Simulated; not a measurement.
La3In:
```cif
data_InLa3
_chemical_formula_sum 'La3 In1'
_space_group_name_H-M_alt 'Pm-3m'
_space_group_IT_number 221
_space_group_name_Hall '-P 4 2 3'
_cell_length_a 4.96670
_cell_length_b 4.96670
_cell_length_c 4.96670
_cell_angle_alpha 90.000
_cell_angle_beta 90.000
_cell_angle_gamma 90.000
loop_
_atom_site_label
_atom_site_type_symbol
_atom_site_symmetry_multiplicity
_atom_site_Wyckoff_symbol
_atom_site_fract_x
_atom_site_fract_y
_atom_site_fract_z
_atom_site_occupancy
La1 La 3 c 0.00000 0.50000 0.50000 1
In1 In 1 a 0.00000 0.00000 0.00000 1
```

Relaxed with PBEsol.

**Question.** Decompose the optical modes at the zone centre into irreducible representations, and say which are infrared and Raman allowed.

**Answer.** Point group m-3m: Γ_opt = 2T1u + T2u. Infrared: T1u. Raman: none.

**Question.** Assign frequencies (DFPT, the unnamed program at the PBEsol level (PAW)).

**Answer.** T2u 47, T1u 83, T1u 104 cm⁻¹.

The workflow started from a Materials Project entry (that database holds measured and hypothetical structures alike); the Crystallography Open Database files this formula in space group No. 221, but the cells were not matched. Its standing as an ambient phase is unchecked. The cell was relaxed with PBEsol under the symmetry of its start; of distortions, only those at the zone centre were tested. As this level gives no gap, phonon frequencies hold no LO–TO term and depend on the k-mesh and smearing (Fermi–Dirac, 0.1 eV here). Spin–orbit coupling is left out wherever it is not named.

Potentials: the later of the program's two PAW sets.
